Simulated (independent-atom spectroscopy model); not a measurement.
Simulated for a thin foil from relativistic binary-encounter-Bethe cross sections with tabulated yields, Coster-Kronig feeding and branching; no absorption or detector response. Only a fixed set of main lines is modelled (Kα, Kβ; from Sc Lℓ, Lη, Lα, Lβ1-4,6,15, Lγ1-3; from Gd Mα and Mβ, which are rough), and Siegbahn partners within 80 eV are merged at their weighted mean. Lines under 0.5 % are left out. Conditions: 60 keV beam, spectrum up to 20 keV.

Problem. Which composition gives this spectrum?

| energy (keV) | relative intensity |
| --- | --- |
| 0.884 | 5.6 |
| 0.907 | 2.0 |
| 1.012 | 100.0 |
| 1.035 | 38.9 |
| 1.107 | 5.2 |
| 4.289 | 3.1 |
| 4.730 | 0.94 |
| 4.838 | 78.6 |
| 5.263 | 34.2 |
| 5.276 | 5.2 |
| 5.363 | 7.8 |
| 5.434 | 0.70 |
| 5.613 | 12.7 |
| 6.054 | 5.7 |
| 6.335 | 3.0 |
| 8.631 | 68.0 |
| 9.572 | 9.3 |

In this model the signal per atom, relative to the largest, is 1.00 for the peak at 1.012, 0.786 for the peak at 4.838.

A. Ce₃Zn₁₁
B. Ce₂Zn₁₇
C. CeZn
D. Ce₃Zn

Solution. C. Assignments: 0.884 Zn Lℓ, 0.907 Zn Lη, 1.012 Zn Lα1,2, 1.035 Zn Lβ1, 1.107 Zn Lβ3,4, 4.289 Ce Lℓ, 4.730 Ce Lη, 4.838 Ce Lα1,2, 5.263 Ce Lβ1, 5.276 Ce Lβ4, 5.363 Ce Lβ3, 5.434 Ce Lβ6, 5.613 Ce Lβ2,15, 6.054 Ce Lγ1, 6.335 Ce Lγ2,3, 8.631 Zn Kα1,2, 9.572 Zn Kβ1,3. Intensity over signal per atom gives Zn 100.0/1.00 ≈ 100, Ce 78.6/0.786 ≈ 100, in the ratio 1 : 1.
